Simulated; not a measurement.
A: Re (hcp, Mg type), a = 2.758 Å, b = 2.758 Å, c = 4.463 Å, α = 90.00°, β = 90.00°, γ = 120.00°
B: NiBi (NiAs type), a = b = 4.115 Å, c = 5.245 Å, α = β = 90.00°, γ = 120.00°
C: LaGa$_{2}$ (space group P6/mmm), a = 4.2952 Å, b = 4.2952 Å, c = 4.4918 Å, α = 90.00°, β = 90.00°, γ = 120.00°
D: CdPt5As (space group P4/mmm), a = 3.9819 Å, b = 3.9819 Å, c = 7.2234 Å, α = 90.00°, β = 90.00°, γ = 90.00°

Scan: energy against volume (even scaling of the relaxed cell, symmetry kept). All come from one method, each on a k mesh of its own. All were relaxed with their symmetry unable to fall. CdPt5As is run without spin polarisation. LaGa2 is run without spin polarisation. NiBi is run without spin polarisation. Re is run without spin polarisation. Spin-orbit coupling is left out. This structure of CdPt5As comes from the Materials Project and wasn't matched to a measured cell, so whether it has been observed is unchecked. This structure of NiBi comes from the Materials Project and wasn't matched to a measured cell, so whether it has been observed is unchecked.

**Question.** Rank these by bulk modulus at fixed cell shape (fitted) (highest first), as r2SCAN (plane waves to 500 eV, PAW, scalar-relativistic) gives it.

**Answer.** A (387 GPa), D (204 GPa), B (101 GPa), C (73.5 GPa)

(Under strain, the slope of the energy per volume gives the stress and its curvature an elastic modulus.)
